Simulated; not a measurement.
ZrSi$_{2}$ (C49 type, space group Cmcm)

```yaml
crystal:
  lattice:
    - [1.84434, -7.42919, 0.00000]
    - [1.84434, 7.42919, 0.00000]
    - [0.00000, 0.00000, 3.66679]
  atoms:
    - { symbol: Si, position: [0.94827, 0.05173, 0.75000] }
    - { symbol: Si, position: [0.05173, 0.94827, 0.25000] }
    - { symbol: Si, position: [0.24981, 0.75019, 0.75000] }
    - { symbol: Si, position: [0.75019, 0.24981, 0.25000] }
    - { symbol: Zr, position: [0.60584, 0.39416, 0.75000] }
    - { symbol: Zr, position: [0.39416, 0.60584, 0.25000] }
```

Equation-of-state scan: isotropic scaling of the cell above, V₀ being its volume. The atoms relax within the cell's symmetry.

Method: r2SCAN (plane waves to 500 eV, PAW, scalar-relativistic). k mesh 13×13×13 (Γ-centred), Fermi-Dirac smearing 0.05 eV. Stress and pressure are positive under compression. Relaxed ZrSi2 has the space group of a phase filed in the COD or a table of measured cells, and wasn't matched to it further. ZrSi2 is run without spin polarisation. ZrSi2 was relaxed with its symmetry unable to fall.

At one point of the scan the stress tensor (GPa) is:

```
   -7.7      0.0      0.0
    0.0     -6.3      0.0
    0.0      0.0     -8.4
```

**Question.** Which point is it?
(A) V/V₀ = 1.067
(B) V/V₀ = 1.033
(C) V/V₀ = 1.083
(D) V/V₀ = 1.050

**Answer.** A, V/V₀ = 1.067

(Under strain, the slope of the energy per volume gives the stress and its curvature an elastic modulus.)
